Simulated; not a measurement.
Fe2OSTe:
```
CELL_PARAMETERS angstrom
      3.80724     0.00000     0.00000
      0.00000     3.80724     0.00000
      0.00000     0.00000    33.00000
ATOMIC_POSITIONS crystal
  O  0.00000 0.00000 0.48954
  Fe 0.50000 0.00000 0.49281
  Fe 0.00000 0.50000 0.49281
  Te 0.50000 0.50000 0.55046
  S  0.50000 0.50000 0.44954
```
The run is spin-polarised.
The layer is periodic in x and y and isolated along z.

Relaxed with PBE.

**Question.** All from DFT-PBE with PAW potentials, unless another level is named. Give the net moment.

**Answer.** 0.86 μB per atom.

**Question.** What about the magnetic order?

**Answer.** ferromagnetic.

Space group P4mm (V2Se2O-type). The layer was typed in or built on a layer type; whether it exists free-standing was not checked. The PBE relaxation kept the symmetry of its start; whether a distortion lowers the energy is not shown. Spin order of the final state: ferromagnetic, chosen from 3 collinear starts compared on coarse meshes (ties went to the first, and starts can fall back to one state), not a proven ground state. No Hubbard U is applied. Scalar-relativistic: spin–orbit coupling is off unless named, which matters more the heavier the elements.

Potentials: the later of the program's two PAW sets.
